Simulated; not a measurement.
## Is this Na4Hg stable against decomposition?

Theory: DFT PBE, scalar-relativistic, plane waves, PAW. Settings: cutoff 420 eV, Γ-centred meshes spaced at most about 0.3 Å⁻¹, and about 0.25 Å⁻¹ or finer for metals (2π included), Gaussian smearing. No spin polarisation.

Formation energies are uncorrected and refer to the elements' standard structures at the same level. The references include crystalline Hg.

These are static total energies at zero pressure. These runs have no spin–orbit coupling, which can matter for Hg.

The competitors are the elements and 6 reference phases of this chemical system (from databases or known types: Na3Hg, Na3Hg2, Na8Hg3, NaHg, NaHg2, NaHg3), relaxed at the same level; other known phases may be missing.

The candidate was reached from: Hg4Pt type (Im-3m).

```xyz
5
Lattice="-3.6110 3.6110 3.6110 3.6110 -3.6110 3.6110 3.6110 3.6110 -3.6110" Properties=species:S:1:pos:R:3 pbc="T T T"
Na    1.8055    1.8055   -1.8055
Na   -1.8055    1.8055    1.8055
Na    1.8055   -1.8055    1.8055
Na    1.8055    1.8055    1.8055
Hg    0.0000    0.0000    0.0000
```

The lowest competing mixture at this composition:

```tsv
phase	space group	source	share of atoms	ΔE_f (eV/atom)
Na	-	element	0.2667	-0.0014
Na8Hg3	R-3c (No. 167)	Materials Project	0.7333	-0.179
```

The lowest database cell of Na (-0.0014) lies slightly below the reference, hence the non-zero entry.

Question: What are the hull's energy here, the candidate's formation energy and its margin?

Answer: The hull lies at -0.132 eV/atom, the weighted sum of the last column. The candidate has -0.040 eV/atom, which is 92 meV/atom above it. The candidate matches no cell in the subsets of the Crystallography Open Database and the Materials Project at hand. Checks: imaginary modes at Γ (to 68i cm⁻¹). So it is a saddle point, neither stable nor metastable.
